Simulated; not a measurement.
**Vacancy hop by nudged elastic band: CaAgAs**

Run with:

```bash
dft run input.yaml --threads 4 --pin off --max-ram 8192MiB --backend cpu --events-out ev --progress --plain --runs-dir out
```

The input file (plane waves):

```yaml
crystal:
  lattice:
    - [7.16468819, 6.9e-07, 0.0]
    - [-3.582343, 6.20480262, 0.0]
    - [0.0, 0.0, 8.493396]
  atoms:
    - { symbol: Ag, position: [0.25174632, 0.00216329, 0.00052556] }
    - { symbol: Ag, position: [0.75261422, 0.75087217, -0.00031444] }
    - { symbol: Ag, position: [0.00544626, 0.25195475, 0.00135733] }
    - { symbol: Ca, position: [0.58658688, -0.00131479, 0.24884755] }
    - { symbol: Ca, position: [0.40994189, 0.4158996, 0.25427099] }
    - { symbol: Ca, position: [-0.0068854, 0.58253251, 0.25002239] }
    - { symbol: As, position: [0.33670382, 0.67453019, -0.0032741] }
    - { symbol: As, position: [0.66695207, 0.33350296, -0.00062037] }
    - { symbol: As, position: [-0.00344732, -0.00361474, 0.2475439] }
    - { symbol: Ag, position: [0.25478284, -0.00318459, 0.49702237] }
    - { symbol: Ag, position: [0.75167895, 0.75020316, 0.49938088] }
    - { symbol: Ag, position: [-0.00228634, 0.25046532, 0.50251625] }
    - { symbol: Ca, position: [0.58535377, -0.00019223, 0.75387881] }
    - { symbol: Ca, position: [0.0001521, 0.5863124, 0.74559315] }
    - { symbol: As, position: [0.33431429, 0.67052975, 0.4985564] }
    - { symbol: As, position: [0.66608554, 0.33254993, 0.50545984] }
    - { symbol: As, position: [-9.245e-05, -0.00245889, 0.75138092] }
kpoints:
  mp_grid: { grid: [2, 2, 2] }
magnetization:
  spin_polarized: false
scf:
  occupations: { method: fermi_dirac, width: 0.1 }
hamiltonian:
  pseudopotentials: { kind: paw }
  xc: pbe
basis:
  ecutwfc: 420
neb:
  images: 3
  relax_end_points: true
  climbing: true
  f_tol: 0.1
  max_iterations: 40
  order_check: false
  final_atoms:
    - { symbol: Ag, position: [0.25174632, 0.00216329, 0.00052556] }
    - { symbol: Ag, position: [0.75261422, 0.75087217, -0.00031444] }
    - { symbol: Ag, position: [0.00544626, 0.25195475, 0.00135733] }
    - { symbol: Ca, position: [0.58658688, -0.00131479, 0.24884755] }
    - { symbol: Ca, position: [0.41788434, 0.41523946, 0.75118101] }
    - { symbol: Ca, position: [-0.0068854, 0.58253251, 0.25002239] }
    - { symbol: As, position: [0.33670382, 0.67453019, -0.0032741] }
    - { symbol: As, position: [0.66695207, 0.33350296, -0.00062037] }
    - { symbol: As, position: [-0.00344732, -0.00361474, 0.2475439] }
    - { symbol: Ag, position: [0.25478284, -0.00318459, 0.49702237] }
    - { symbol: Ag, position: [0.75167895, 0.75020316, 0.49938088] }
    - { symbol: Ag, position: [-0.00228634, 0.25046532, 0.50251625] }
    - { symbol: Ca, position: [0.58535377, -0.00019223, 0.75387881] }
    - { symbol: Ca, position: [0.0001521, 0.5863124, 0.74559315] }
    - { symbol: As, position: [0.33431429, 0.67052975, 0.4985564] }
    - { symbol: As, position: [0.66608554, 0.33254993, 0.50545984] }
    - { symbol: As, position: [-9.245e-05, -0.00245889, 0.75138092] }
```

Origin of the cell: a database entry, scaled a little.

The cell is 1×1×2 cells of CaAgAs with one Ca taken out; atom 5 (Ca) hops into the empty site, 4.22 Å away before the end points are relaxed. All atoms were shaken by about 0.02 Å first.

Output (shortened):

```
Warning: neb: disabling space-group detection — the band's intermediate images generally break the endpoint symmetry, so no spatial operation reduces the k-mesh or symmetrises the density, ex […]
Pseudopotentials: kind: paw
Pseudopotential: Ag, paw, valence charge 19, recommended cutoff 420 eV (normal), Ag.paw
Pseudopotential: Ca, paw, valence charge 10, recommended cutoff 420 eV (normal), Ca.paw
Pseudopotential: As, paw, valence charge 15, recommended cutoff 420 eV (normal), As.paw
Functional definition: PBE
  exchange = pbe_x(kappa = kappa, mu = beta*pi^2/3)
  correlation = pbe_c(beta = beta)
parallel-image band execution: 2 concurrent image workers
NEB image 0
Crystal: 17 atoms, lattice volume = 377.578 Å³
Basis set: ecut = 420 eV, 7343 PW (Γ), exchange–correlation on 96×96×120 points (8 copies of the dense FFT grid, shifted against one another)
[… 9 lines left out …]
Initial density: superposition of atomic densities (neutral atoms: chi_scale 0, normalization atom), corrected by the library's trained network
Functional: x = pbe(κ = 0.804, μ = 0.219515), c = pbe(β = 0.066725)
SCF iter   1: F=—  HF=-83774.986644 eV  Δρ=2.44e-3  dr2=5.94e-2  defer=75
SCF iter   2: F=—  HF=-83774.978207 eV  Δρ=9.68e-4  dr2=9.83e-3  defer=80
SCF iter   3: F=—  HF=-83774.977280 eV  Δρ=7.27e-4  dr2=3.47e-3  defer=80
[… 2 lines left out …]
SCF iter   6: F=—  HF=-83774.976444 eV  Δρ=2.66e-5  dr2=4.02e-6  defer=80
SCF iter   7: F=—  HF=-83774.976443 eV  Δρ=6.85e-6  dr2=2.95e-7  defer=80
SCF iter   8: F=-83774.976443 eV  HF=-83774.976443 eV  Δρ=2.04e-6  dr2=1.83e-8
NEB iter   1: max|band force component| = 7.514e0 eV/Å  barrier→ = 7.8716 eV  barrier← = 7.8716 eV  Δτ_max = 0.2000 Å  (44 SCF iters)
NEB iter   2: max|band force component| = 2.291e0 eV/Å  barrier→ = 4.1468 eV  barrier← = 4.1468 eV  Δτ_max = 0.1384 Å  (26 SCF iters)
NEB iter   3: max|band force component| = 1.200e0 eV/Å  barrier→ = 3.6543 eV  barrier← = 3.6543 eV  Δτ_max = 0.1974 Å  (24 SCF iters)
NEB iter   4: max|band force component| = 4.991e-1 eV/Å  barrier→ = 3.3143 eV  barrier← = 3.3143 eV  CI = image 2  Δτ_max = 0.1936 Å  (25 SCF iters)
NEB iter   5: max|band force component| = 2.642e-1 eV/Å  barrier→ = 3.1029 eV  barrier← = 3.1029 eV  CI = image 2  Δτ_max = 0.1222 Å  (24 SCF iters)
NEB iter   6: max|band force component| = 2.930e-1 eV/Å  barrier→ = 3.0749 eV  barrier← = 3.0749 eV  CI = image 2  Δτ_max = 0.0485 Å  (22 SCF iters)
NEB iter   7: max|band force component| = 4.542e-2 eV/Å  barrier→ = 3.0540 eV  barrier← = 3.0540 eV  CI = image 2  Δτ_max = 0.0000 Å  (21 SCF iters)
--- NEB band (5 images, 7 band iterations, 186 SCF iterations, 58 more in tests of the images' electronic states and relaxations of end points) ---
  forward barrier  = 3.054038 eV
  backward barrier = 3.054033 eV
  lagrangian_above_aufbau_ev (what the smearing adds, to first order; not taken off the barriers): saddle image -0.078308 eV, end points -0.103601 and -0.103639 eV
  climbing image's point = of an order that was not read
  energies are F+E_penalty+E_count in eV, relative to image 0
  image     s (Å)  Δ vs image 0  max|band force component| (eV/Å)
      0    0.0000      0.000000                                 —
      1    1.2682      1.623284                          1.661e-2
  *   2    2.5364      3.054038                          4.542e-2
      3    3.8043      1.623808                          1.660e-2
      4    5.0722      0.000005                                 —
```

The converged band:

```csv
image,path over all atoms (Å),ΔF (eV),Ca x,y,z (Å)
0,0.00,0.000,1.53,2.64,2.12
1,1.27,1.623,1.34,2.33,3.08
2,2.54,3.054,1.22,2.11,4.25
3,3.80,1.624,1.35,2.33,5.42
4,5.07,0.000,1.53,2.64,6.37
```

Highest image (2), forces in eV/Å:

```xyz
17
Lattice="7.165 0.000 0.000 -3.582 6.205 0.000 0.000 0.000 8.493" Properties=species:S:1:pos:R:3:forces:R:3 pbc="T T T" image=2
Ag    1.832    0.196    0.000   -0.008   -0.006    0.000
Ag    2.645    4.579    0.000    0.013    0.022    0.000
Ag   -0.744    1.683    0.000   -0.002   -0.010    0.000
Ca    4.121    0.129    2.043   -0.004   -0.001   -0.024
Ca    1.218    2.108    4.247    0.009    0.016    0.000
Ca   -1.947    3.632    2.043    0.001   -0.004   -0.024
As    0.037    4.289    0.000   -0.022    0.020    0.000
As    3.698    2.175    0.000    0.028   -0.010    0.000
As    0.072    0.123    2.036    0.010    0.018   -0.001
Ag    1.510   -0.548    4.247    0.019   -0.042    0.000
Ag    2.644    4.578    4.247    0.008    0.014    0.000
Ag   -1.228    1.033    4.247   -0.045   -0.005    0.000
Ca    4.121    0.129    6.451   -0.004   -0.001    0.024
Ca   -1.947    3.632    6.451    0.001   -0.004    0.024
As    0.078    4.506    4.247    0.001   -0.016    0.000
As    3.866    2.320    4.247   -0.015   -0.007    0.000
As    0.072    0.123    6.458    0.010    0.018    0.001
```

Barrier of this path: 3.05 eV forwards, 3.05 eV backwards, after 7 band iterations.

Caveats: the k mesh is coarse if the cell is a metal; a small cell with a neutral vacancy and no spin, whose shape can make like sites unlike; the cell is held at a rescaled volume, and strain moves barriers; the hop was drawn among near neighbours and need not be the easiest path; few images and a loose tolerance, and neither the top nor the ends were tested for their order; another atom moves far along the path.

The run took 190 s of wall time on 4 CPU thread(s) of a shared host, from the program's own first density.
